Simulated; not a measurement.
Data sheet: LiNbO3 (DFT)

LiNbO3:
```
CELL_PARAMETERS angstrom
      2.59474     1.49807     4.67177
     -2.59474     1.49807     4.67177
      0.00000    -2.99615     4.67177
ATOMIC_POSITIONS crystal
  Li 0.70684 0.70684 0.70684
  Li 0.20684 0.20684 0.20684
  Nb 0.98807 0.98807 0.98807
  Nb 0.48807 0.48807 0.48807
  O  0.63044 0.87799 0.26742
  O  0.26742 0.63044 0.87799
  O  0.87799 0.26742 0.63044
  O  0.13044 0.76742 0.37799
  O  0.76742 0.37799 0.13044
  O  0.37799 0.13044 0.76742
```

Space group R3c (No. 161); conventional cell a = b = 5.189 Å, c = 14.015 Å, α = β = 90.00°, γ = 120.00°.

Method: PBE (plane waves, PAW). Structure relaxed to zero pressure with the same functional. Other levels are named where they apply.

Cell and energy:

| Quantity | Result |
|---|---|
| Volume per atom | 10.90 Å³ |
| Density | 4.51 g/cm³ |
| Formation energy from the elements (no fitted shifts) | -2.56 eV/atom |

Electronic structure:

| Quantity | Value |
|---|---|
| Band gap | 3.53 eV (indirect) |
| Valence-band maximum | on the Γ–T line, 25 % of the way from Γ |
| Conduction-band minimum | on the S2–F line, 11 % of the way from S2 (k = 0.000, 0.380, -0.385 in fractions of the reciprocal vectors) (6 equivalent valleys) |
| Smallest direct gap on the standard path | 3.59 eV |
| Electron effective mass | 0.64, 1.0, 8.6 mₑ (principal values) |
| HSE06 gap on the PBE cell | 4.97 eV |
| Gap with spin–orbit coupling | 3.49 eV |

Mechanics:

| Property | Value |
|---|---|
| Bulk modulus (Birch–Murnaghan fit) | 97.9 GPa |
| Pressure derivative B′ | 6.4 |
| Elastic constants (relaxed ions, GPa) | C11 = 183, C12 = 58.0, C13 = 58.8, C14 = 13.9, C33 = 214, C44 = 45.5 |
| Mechanical stability | stable (all eigenvalues of C positive) |
| Hill bulk and shear moduli | 103 and 54.9 GPa |
| Young's modulus | 140 GPa |
| Poisson's ratio | 0.27 |
| Debye temperature from the elastic constants | 522 K |
| Piezoelectric stress constants (proper, relaxed ions, C/m²) | e15 = e24 = -3.96, e16 = e21 = 2.57, e22 = -2.57, e31 = e32 = -0.65, e33 = -2.04 |

Dielectric response:

| Quantity | Result |
|---|---|
| Electronic dielectric constant ε∞ (DFPT) | 5.34 (xx = yy), 5.04 (zz) |
| Static dielectric constant ε0 (ions relaxed, cell fixed) | 42.8 (xx = yy), 24.9 (zz) |
| Born charges (a third of the trace) | Li +1.16, Nb +6.85, O -2.67 e |
| Largest static χ(2) component | 60 pm/V |

Phonons:

| Property | Value |
|---|---|
| Highest zone-centre frequency (without LO–TO term) | 25.72 THz |
| Zone-centre stability | no imaginary mode at Γ |
| Dynamical stability on the path | stable (no imaginary branch) |
| Zero-point energy | 66.0 meV/atom |
| Vibrational entropy at 300 K | 18.6 J/(K·mol of atoms) |

Charges:

| Quantity | Result |
|---|---|
| Bader charges | Li +0.90, Nb +2.74, O -1.21 e |

The PBE relaxation kept the symmetry of its start. The run is not spin-polarised. Signs of piezoelectric constants follow the polarity of the cell as given. The references are the lowest solids computed at this level, not always the standard phases (solids in place of the gases). Spin–orbit coupling is left out wherever it is not named.

Potentials: the later of the program's two PAW sets.
